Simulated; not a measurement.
A run. Input:

Input:
```yaml
crystal:
  lattice:
    - [-4.7763160529, 4.7763160529, 2.4208488078]
    - [4.7763160529, -4.7763160529, 2.4208488078]
    - [4.7763160529, 4.7763160529, -2.4208488078]
  atoms:
    - { symbol: Si, position: [0.75, 0.75, 0.0] }
    - { symbol: Si, position: [0.25, 0.25, 0.0] }
    - { symbol: Mo, position: [0.25, 0.75, 0.5] }
    - { symbol: Mo, position: [0.75, 0.25, 0.5] }
    - { symbol: Si, position: [0.1675549109, 0.6675549109, 0.8351098217] }
    - { symbol: Si, position: [0.6675549109, 0.8324450891, 0.5] }
    - { symbol: Si, position: [0.8324450891, 0.3324450891, 0.1648901783] }
    - { symbol: Si, position: [0.3324450891, 0.1675549109, 0.5] }
    - { symbol: Mo, position: [0.7244075587, 0.576592496, 0.3010000547] }
    - { symbol: Mo, position: [0.576592496, 0.2755924413, 0.8521849374] }
    - { symbol: Mo, position: [0.2755924413, 0.423407504, 0.6989999453] }
    - { symbol: Mo, position: [0.423407504, 0.7244075587, 0.1478150626] }
    - { symbol: Mo, position: [0.7755924413, 0.076592496, 0.8521849374] }
    - { symbol: Mo, position: [0.923407504, 0.7755924413, 0.6989999453] }
    - { symbol: Mo, position: [0.2244075587, 0.923407504, 0.1478150626] }
    - { symbol: Mo, position: [0.076592496, 0.2244075587, 0.3010000547] }
kpoints:
  mp_grid: { grid: [10, 10, 10] }
  band_path:
    path:
      - [[0.0, 0.0, 0.0], [0.0, 0.0, 0.5], [-0.5, 0.5, 0.5], [0.0, 0.0, 0.0], [0.3142227989, 0.3142227989, -0.3142227989]]  # Γ-X-M-Γ-Z
      - [[-0.3142227989, 0.6857772011, 0.3142227989], [-0.5, 0.5, 0.5]]  # Z_0-M
      - [[0.0, 0.0, 0.5], [0.25, 0.25, 0.25], [0.0, 0.5, 0.0], [0.0, 0.0, 0.0]]  # X-P-N-Γ
    npoints: 8
basis: { xc_grid: 2 }
hamiltonian:
  xc: lda
  pseudopotentials: { kind: paw }
scf:
  n_extra_bands: 32
  convergence: { dr2_threshold: 0.0000000001 }
  occupations: { method: gaussian, width: 0.05 }
checkpoint: { write: metal.run }
output:
  forces: true
  stress: true
  eigenvalues: true
  cutoff_correction: 700 eV
  dos:
    e_range: [-15.0, 12.0]
    de: 0.05
    nscf_kmesh: { grid: [14, 14, 14] }
    projected: { site_lists: { cell: [Mo, Si] } }
```

Output (shortened):

```
Pseudopotential: Si, paw, valence charge 4
Pseudopotential: Mo, paw, valence charge 14
Functional definition: SPW92
Crystal: 16 atoms, lattice volume = 220.909 Å³
Basis set: ecut = 420 eV, 4257 PW (Γ), exchange–correlation on 96×96×96 points (8 copies of the dense FFT grid, shifted against one another)
Bands: 114, of which v1, the nominal top of the filled ones, is band 82 counted from 1 (81 counted from 0)
Symmetry: 16 space group operations
Space group: I4/mcm (ITA 140), of the structure as read, at distance tolerance 6.0e-5 Å
k-points: 102 of 1000
SCF iter   1: F=—  HF=-52087.708213 eV  |F-HF|=—  |Δ(HF+E_count)|=         —  Δρ=8.08e-3  dr2=8.06e-2  ethr=1.77e-3  ⟨swp⟩=5.5  Hψ=44091  notcnv=0  defer=360
preconditioner: auto → Kerker (q_TF=auto, 2.596 Å⁻¹)
SCF iter   2: F=—  HF=-52087.699397 eV  |F-HF|=—  |Δ(HF+E_count)|=   8.82e-3  Δρ=4.58e-3  dr2=2.65e-2  ethr=4.91e-5  ⟨swp⟩=1.9  Hψ=13861  notcnv=0  defer=1019
SCF iter   3: F=—  HF=-52087.693843 eV  |F-HF|=—  |Δ(HF+E_count)|=   5.55e-3  Δρ=4.75e-4  dr2=3.39e-4  ethr=1.61e-5  ⟨swp⟩=2.1  Hψ=12523  notcnv=0  defer=1019
SCF iter   4: F=—  HF=-52087.693777 eV  |F-HF|=—  |Δ(HF+E_count)|=   6.59e-5  Δρ=9.70e-5  dr2=2.15e-5  ethr=2.07e-7  ⟨swp⟩=2.6  Hψ=16714  notcnv=0  defer=1019
SCF iter   5: F=—  HF=-52087.693764 eV  |F-HF|=—  |Δ(HF+E_count)|=   1.34e-5  Δρ=1.68e-5  dr2=9.32e-7  ethr=1.31e-8  ⟨swp⟩=2.0  Hψ=13313  notcnv=0  defer=1019
SCF iter   6: F=—  HF=-52087.693992 eV  |F-HF|=—  |Δ(HF+E_count)|=   2.29e-4  Δρ=4.15e-6  dr2=5.25e-8  ethr=5.68e-10  ⟨swp⟩=2.0  Hψ=13289  notcnv=0  defer=1019
SCF iter   7: F=—  HF=-52087.693992 eV  |F-HF|=—  |Δ(HF+E_count)|=   1.31e-8  Δρ=5.18e-7  dr2=7.60e-10  ethr=3.20e-11  ⟨swp⟩=2.0  Hψ=13360  notcnv=0  defer=1019
SCF iter   8: F=-52087.693992 eV  HF=-52087.693992 eV  |F-HF|=0.00e0  |Δ(HF+E_count)|=  1.31e-10  Δρ=8.82e-8  dr2=2.56e-11  ethr=1.00e-12  ⟨swp⟩=9.9  Hψ=53266  notcnv=0
SCF 1 converged in 8 iterations: F = -52087.693992 eV  dr2 = 2.56e-11
NSCF: frozen V_eff on 67 k-points
NSCF: frozen V_eff on 244 k-points
SCF converged after 8 iterations
Free energy (F): -52087.693992 eV
Harris-Foulkes:  -52087.693992 eV  (|F-HF|=0.00e0)
Internal energy: -52087.681391 eV  (E = F + TS)
E sigma→0 (E₀):  -52087.687692 eV
Entropy (-TS):   -0.012601 eV (-0.788 meV/atom)
Estimated correction to a cutoff of 700 eV: -0.007069 eV
Fermi energy:    19.055786 eV
--- Per-component energies (eV) ---
  E_band       = -535.990894
  E_kinetic    = 4712.401702
  E_local      = -9488.894384  (includes V_loc(G=0)·N_el)
  E_nonlocal   = 1640.801023
  E_hartree    = 3347.850089
  E_xc         = -2176.757769
  E_vxc        = -2600.394607  (∫ρ·V_xc dr)
  E_paw        = -33814.543719  (= ΣΔE_a)
  E_vpaw       = -1495.605159  (= ΣTr[D̂ρ^β])
  E_aug_tail   = 0.000280  (compensation charges beyond the density's cutoff)
  E_ewald      = -16313.772760
  E_core_change = 5.234146  (= ΣΔE_core)
  E_smearing   = -0.012601  (= −TS)
  E_closure    =  0.000000  (closes the sum)
  Σ components = -52087.693992   (vs F -52087.693992, Δ=0.00e0)
  [band-id]    e_kinetic+e_local+e_nonlocal+2·e_hartree+e_vxc+e_vpaw+e_augmentation_tail = -535.990968   (vs E_band -535.990894, Δ=-7.33e-5)
--- Forces (eV/Å), atoms counted from 1 ---
  atom   1  Si     0.00000000     0.00000000     0.00000000
  atom   2  Si     0.00000000     0.00000000     0.00000000
  atom   3  Mo     0.00000000     0.00000000     0.00000000
  atom   4  Mo     0.00000000     0.00000000     0.00000000
  atom   5  Si     0.00025040     0.00025040     0.00000000
  atom   6  Si    -0.00025040     0.00025040     0.00000000
  atom   7  Si    -0.00025040    -0.00025040     0.00000000
  atom   8  Si     0.00025040    -0.00025040     0.00000000
  atom   9  Mo     0.00015229    -0.00027442     0.00000000
  atom  10  Mo     0.00027442     0.00015229     0.00000000
  atom  11  Mo    -0.00015229     0.00027442     0.00000000
  atom  12  Mo    -0.00027442    -0.00015229     0.00000000
  atom  13  Mo     0.00015229     0.00027442     0.00000000
  atom  14  Mo     0.00027442    -0.00015229     0.00000000
  atom  15  Mo    -0.00015229    -0.00027442     0.00000000
  atom  16  Mo    -0.00027442     0.00015229     0.00000000
  max |Σ_I F_I| component: 9.11e-18 eV/Å
--- Stress (GPa, compression-positive) ---
       -0.002138       0.000000       0.000000
        0.000000      -0.002138       0.000000
        0.000000       0.000000      -0.003557
  P = ⅓ Tr σ = -0.0026 GPa (-0.026 kbar)
--- Band table (eV; the first three rows and the last of 102) ---
  k-point 0: bands = ["-42.0031", "-41.8577", "-41.8217", "-41.8217", "-41.7748", "-41.7622", "-41.7318", "-41.7318", "-41.7018", "-41.5767", "-17.4664", "-16.3865", "-16.3865", "-16.3831", "-16.3189", "-16.3189", "-16.3189", "-16.2080", "-16.2040", …
  k-point 1: bands = ["-42.0029", "-41.8572", "-41.8231", "-41.8210", "-41.7743", "-41.7644", "-41.7316", "-41.7304", "-41.7019", "-41.5767", "-17.4664", "-16.4033", "-16.3838", "-16.3627", "-16.3394", "-16.3182", "-16.2972", "-16.2096", "-16.2084", …
  k-point 2: bands = ["-42.0026", "-41.8556", "-41.8269", "-41.8188", "-41.7730", "-41.7697", "-41.7311", "-41.7271", "-41.7020", "-41.5767", "-17.4663", "-16.4153", "-16.3765", "-16.3569", "-16.3414", "-16.3162", "-16.2762", "-16.2195", "-16.2096", …
  k-point 101: bands = ["-42.0003", "-41.8368", "-41.8368", "-41.8198", "-41.8022", "-41.7695", "-41.7176", "-41.7176", "-41.7063", "-41.5767", "-17.4659", "-16.3904", "-16.3832", "-16.3832", "-16.2926", "-16.2926", "-16.2722", "-16.2480", "-16.2480", …
```

Cost: very roughly 8 core-minutes on shared cores.

The workflow started from an entry of the Crystallography Open Database (COD). Whether it is the stable phase at ambient conditions was not checked. The cell was relaxed with LDA under the symmetry of its start; whether a distortion lowers the energy is not shown. No spin polarisation was allowed. Scalar-relativistic: spin–orbit coupling is off unless named, which matters more the heavier the elements.

Potentials: the later of the program's two PAW sets.

The program is a plane-wave DFT code.
